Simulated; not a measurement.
A plane-wave DFT run (scalar-relativistic PAW potentials unless the input names others): input and command.

```yaml
crystal:
  lattice:
    - [3.93595724, 0.0, 0.0]
    - [0.0, 3.93595724, 0.0]
    - [0.0, 0.0, 3.93595724]
  atoms:
    - { symbol: Ti, position: [0.0, 0.0, 0.0], spin: 1.83 }
    - { symbol: Ga, position: [0.5, 0.5, 0.5] }
    - { symbol: Se, position: [0.0, 0.5, 0.5], spin: -0.16 }
    - { symbol: Se, position: [0.5, 0.0, 0.5], spin: -0.16 }
    - { symbol: Se, position: [0.5, 0.5, 0.0], spin: -0.16 }
basis:
  ecutwfc: 420
kpoints:
  mp_grid: { grid: [8, 8, 8] }
hamiltonian:
  xc: pbe
scf:
  occupations: { method: gaussian, width: 0.1 }
  max_iter: 75
output:
  forces: true
  eigenvalues: true
  stress: true
magnetization:
  spin_polarized: true
```

```bash
dft run input.yaml --threads 1 --pin off --max-ram 2560MiB --backend cpu --events-out ev --progress --plain --runs-dir out
```

Abridged log:
```
Basis set: ecut = 420 eV, 1213 PW (Γ), exchange–correlation on 54×54×54 points (8 copies of the dense FFT grid, shifted against one another)
Bands: 46, of which v1, the nominal top of the filled ones, is band 37 counted from 1 (36 counted from 0)
Symmetry: 48 space group operations
k-points: 35 of 512
SCF iter   1: F=—  HF=-22666.781870 eV  |F-HF|=—  |Δ(HF+E_count)|=         —  Δρ=5.11e-2 (↑2.48e-2 ↓5.11e-2) dr2=3.85e0  dr2_m=2.89e-1  M=1.098 μB ∫|m|=1.209 μB  β_m=0.30  ethr=3.10e-3  ⟨swp⟩=6.7  Hψ=13959  notcnv=0  defer=4
Mixer restart at iter 1: flushing history
spin=Collinear: Kerker preconditioning applied to the charge; magnetization (m = ρ↑ − ρ↓) channel mixes plain (no charge-response kernel on spin).
SCF iter   2: F=—  HF=-22668.781390 eV  |F-HF|=—  |Δ(HF+E_count)|=    2.00e0  Δρ=3.47e-2 (↑2.00e-2 ↓3.47e-2) dr2=1.82e0  dr2_m=1.43e-1  M=1.147 μB ∫|m|=1.258 μB  β_m=0.61  ethr=3.10e-3  ⟨swp⟩=2.1  Hψ=4266  notcnv=0  defer=191
SCF iter   3: F=—  HF=-22671.805060 eV  |F-HF|=—  |Δ(HF+E_count)|=    3.02e0  Δρ=1.05e-2 (↑1.05e-2 ↓7.12e-3) dr2=8.53e-2  dr2_m=6.23e-3  M=1.157 μB ∫|m|=1.260 μB  β_m=0.80  ethr=2.49e-3  ⟨swp⟩=3.0  Hψ=4273  notcnv=0  defer=190
SCF iter   4: F=—  HF=-22672.220995 eV  |F-HF|=—  |Δ(HF+E_count)|=   4.16e-1  Δρ=7.32e-3 (↑7.32e-3 ↓3.60e-3) dr2=1.14e-1  dr2_m=3.71e-3  M=1.046 μB ∫|m|=1.140 μB  β_m=0.80  ethr=1.17e-4  ⟨swp⟩=2.2  Hψ=6693  notcnv=0  defer=187
SCF iter   5: F=—  HF=-22672.237612 eV  |F-HF|=—  |Δ(HF+E_count)|=   1.66e-2  Δρ=3.64e-3 (↑3.64e-3 ↓1.79e-3) dr2=1.00e-2  dr2_m=1.43e-3  M=1.047 μB ∫|m|=1.139 μB  β_m=0.69  ethr=1.17e-4  ⟨swp⟩=2.5  Hψ=6268  notcnv=0  defer=188
SCF iter   6: F=—  HF=-22672.241632 eV  |F-HF|=—  |Δ(HF+E_count)|=   4.02e-3  Δρ=2.15e-3 (↑2.15e-3 ↓9.20e-4) dr2=3.08e-3  dr2_m=6.36e-4  M=1.064 μB ∫|m|=1.160 μB  β_m=0.78  ethr=1.37e-5  ⟨swp⟩=2.0  Hψ=6502  notcnv=0  defer=187
SCF iter   7: F=—  HF=-22672.244873 eV  |F-HF|=—  |Δ(HF+E_count)|=   3.24e-3  Δρ=7.62e-4 (↑6.88e-4 ↓7.62e-4) dr2=1.15e-3  dr2_m=3.02e-5  M=1.069 μB ∫|m|=1.171 μB  β_m=0.82  ethr=4.21e-6  ⟨swp⟩=2.0  Hψ=6171  notcnv=0  defer=187
SCF iter   8: F=—  HF=-22672.245005 eV  |F-HF|=—  |Δ(HF+E_count)|=   1.32e-4  Δρ=2.70e-4 (↑1.88e-4 ↓2.70e-4) dr2=1.53e-4  dr2_m=4.45e-6  M=1.076 μB ∫|m|=1.179 μB  β_m=0.71  ethr=1.57e-6  ⟨swp⟩=2.0  Hψ=4442  notcnv=0  defer=187
   ...
SCF iter  10: F=—  HF=-22672.245048 eV  |F-HF|=—  |Δ(HF+E_count)|=   3.81e-5  Δρ=6.11e-5 (↑2.78e-5 ↓6.11e-5) dr2=5.64e-6  dr2_m=4.26e-7  M=1.083 μB ∫|m|=1.188 μB  β_m=0.91  ethr=1.79e-8  ⟨swp⟩=2.0  Hψ=4937  notcnv=0  defer=187
SCF iter  11: F=—  HF=-22672.245051 eV  |F-HF|=—  |Δ(HF+E_count)|=   2.69e-6  Δρ=3.17e-5 (↑3.17e-5 ↓1.49e-5) dr2=4.28e-7  dr2_m=2.74e-7  M=1.085 μB ∫|m|=1.191 μB  β_m=0.96  ethr=7.72e-9  ⟨swp⟩=2.1  Hψ=4708  notcnv=0  defer=187
SCF iter  12: F=—  HF=-22672.245051 eV  |F-HF|=—  |Δ(HF+E_count)|=   1.42e-8  Δρ=4.53e-6 (↑4.53e-6 ↓2.57e-6) dr2=3.17e-8  dr2_m=1.36e-9  M=1.085 μB ∫|m|=1.191 μB  β_m=0.95  ethr=5.87e-10  ⟨swp⟩=2.0  Hψ=5073  notcnv=0  defer=187
SCF iter  13: F=—  HF=-22672.245051 eV  |F-HF|=—  |Δ(HF+E_count)|=   2.30e-9  Δρ=4.93e-6 (↑4.93e-6 ↓2.01e-6) dr2=4.63e-8  dr2_m=1.94e-9  M=1.085 μB ∫|m|=1.191 μB  β_m=0.98  ethr=4.35e-11  ⟨swp⟩=7.4  Hψ=12704  notcnv=0
SCF iter  14: F=-22672.245051 eV  HF=-22672.245051 eV  |F-HF|=1.65e-9  |Δ(HF+E_count)|=   3.73e-9  Δρ=9.72e-7 (↑9.72e-7 ↓5.07e-7) dr2=1.74e-9  dr2_m=8.76e-11  M=1.085 μB ∫|m|=1.192 μB  ethr=4.35e-11  ⟨swp⟩=3.1  Hψ=8001  notcnv=0
SCF 1 converged in 14 iterations: F = -22672.245051 eV  dr2 = 1.74e-9
Initial density: read from a saved state, or passed on in memory by an earlier SCF of this step, an earlier step, the calling program or the single point that the run made first
Starting moments: Σ|m| = 2.31 μB on 4 of 5 sites; this step starts from the density that it was given
Initial wavefunctions: those read from a saved state, or passed on in memory by an earlier step or the calling program
SCF iter   1: F=—  HF=-22672.245051 eV  |F-HF|=—  |Δ(HF+E_count)|=         —  Δρ=9.71e-7 (↑9.71e-7 ↓5.07e-7) dr2=1.74e-9  dr2_m=8.76e-11  M=1.085 μB ∫|m|=1.192 μB  ethr=2.38e-12  ⟨swp⟩=1.0  Hψ=14331  notcnv=0
spin=Collinear: Kerker preconditioning applied to the charge; magnetization (m = ρ↑ − ρ↓) channel mixes plain (no charge-response kernel on spin).
SCF iter   2: F=—  HF=-22672.249530 eV  |F-HF|=—  |Δ(HF+E_count)|=   4.48e-3  Δρ=6.94e-3 (↑6.94e-3 ↓2.29e-3) dr2=8.69e-2  dr2_m=4.07e-3  M=0.775 μB ∫|m|=0.851 μB  ethr=1.37e-6  ⟨swp⟩=1.1  Hψ=12301  notcnv=0
SCF iter   3: F=—  HF=-22672.245112 eV  |F-HF|=—  |Δ(HF+E_count)|=   4.42e-3  Δρ=6.09e-4 (↑5.03e-4 ↓6.09e-4) dr2=1.11e-3  dr2_m=3.15e-6  M=1.117 μB ∫|m|=1.229 μB  ethr=1.37e-6  ⟨swp⟩=1.0  Hψ=9603  notcnv=0
an SCF towards the filling of the open d shells in which the orbitals that avoid the neighbouring atoms hold both spins ahead of the others, with the run's symmetry operations kept, reached no lower state that the run goes on to. This is no proof of a minimum
SCF converged after 14 iterations
Magnetization: 1.0854 μB (37.0427 up, 35.9573 down)
Absolute magnetization: 1.1879 μB (∫|ρ↑−ρ↓|, with the PAW one-centre terms)
Spin contamination: 0.0269 ħ² per cell (⟨S²⟩ above its minimum at these occupations)
Per-site moments (μB) at R_I (Å): [(0.85171918, 1.14804609), (0.01300165, 0.81179118075), (-0.00666880, 0.81179118075), (-0.00666880, 0.81179118075), (-0.00666880, 0.81179118075)]
Free energy (F): -22672.245051 eV
Harris-Foulkes:  -22672.245051 eV  (|F-HF|=1.65e-9)
Internal energy: -22672.226822 eV  (E = F + TS)
E sigma→0 (E₀):  -22672.235937 eV
Entropy (-TS):   -0.018229 eV (-3.646 meV/atom)
Fermi energy:    21.013095 eV
--- Forces (eV/Å), atoms counted from 1 ---
  atom   1  Ti     0.00000000     0.00000000     0.00000000
  atom   2  Ga     0.00000000     0.00000000     0.00000000
  atom   3  Se     0.00000000     0.00000000     0.00000000
  atom   4  Se     0.00000000     0.00000000     0.00000000
  atom   5  Se     0.00000000     0.00000000     0.00000000
--- Stress (GPa, compression-positive) ---
      165.980672       0.000000       0.000000
        0.000000     165.980672       0.000000
        0.000000       0.000000     165.980672
  P = ⅓ Tr σ = 165.9807 GPa (1659.807 kbar)
```

Q: The run was meant for a cell not far from equilibrium. Find the fault.

A: The fault is a lattice far too small (lattice vectors times 0.800). Setting it back cures it. The run converged all the same, with an energy at zero smearing 3.3 eV/atom above the reference's, pressure 165.98 GPa, largest force 0.000 eV/Å, no gap on the mesh, so convergence alone doesn't show that an input is right. A reference run of the cell with lattice vectors 4.9199 0.0000 0.0000; 0.0000 4.9199 0.0000; 0.0000 0.0000 4.9199 Å and the atoms in their places converged, and the end of its own relaxation has pressure 0.03 GPa, largest force 0.000 eV/Å, no gap on the mesh.

It took 59 s on 1 thread of Arm Neoverse V2 (shared host), peak memory 0.91 GiB.